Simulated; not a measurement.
# Data sheet: GdAl2Si2 (DFT)

GdAl2Si2:
```cif
data_Al2GdSi2
_chemical_formula_sum 'Gd1 Al2 Si2'
_space_group_name_H-M_alt 'P 1'
_space_group_IT_number 1
_cell_length_a 4.21411
_cell_length_b 4.21411
_cell_length_c 6.63928
_cell_angle_alpha 90.000
_cell_angle_beta 90.000
_cell_angle_gamma 120.000
loop_
_space_group_symop_operation_xyz
  'x, y, z'
loop_
_atom_site_label
_atom_site_type_symbol
_atom_site_fract_x
_atom_site_fract_y
_atom_site_fract_z
_atom_site_occupancy
Gd1 Gd 0.00000 0.00000 0.00000 1
Al1 Al 0.33333 0.66667 0.64317 1
Al2 Al 0.66667 0.33333 0.35683 1
Si1 Si 0.33333 0.66667 0.26111 1
Si2 Si 0.66667 0.33333 0.73889 1
```
The run is spin-polarised; directions of the spins, atom by atom: ↑ 0 0 0 0.

Space group P-3m1 (No. 164); conventional cell a = 4.214 Å, b = 4.214 Å, c = 6.639 Å, α = 90.00°, β = 90.00°, γ = 120.00°.

Method: DFT-PBE with PAW potentials. Geometry: relaxed at this level of theory. Other levels are named where they apply.

Cell and energy:

```yaml
volume_per_atom: 20.42 Å³
density: 4.35 g/cm³
Formation energy from the elements (no fitted shifts): -0.39 eV/atom
```

Electronic structure:

```yaml
electronic_character: metallic (no gap)
Density of states at the Fermi level: 0.46 states/eV per atom (mean over ±0.08 eV)
```

Magnetism:

```yaml
magnetic_order: ferromagnetic
net_moment: 1.41 μB per atom
```

Mechanics:

```yaml
Bulk modulus (Birch–Murnaghan fit): 74.6 GPa
Pressure derivative B′: 4.3
```

The workflow started from an entry of the Crystallography Open Database (COD). Whether it is the stable phase at ambient conditions was not checked. The PBE relaxation kept the symmetry of its start; whether a distortion lowers the energy is not shown. The final state is ferromagnetic, chosen from 4 collinear starts compared on coarse meshes (ties went to the first, and starts can fall back to one state), not a proven ground state. Caveat: open 4f shells can settle in a state that is not the lowest. No Hubbard U is applied. The references are the lowest solids computed at this level, not always the standard phases. Spin–orbit coupling is left out wherever it is not named.

Potentials: the later of the program's two PAW sets.
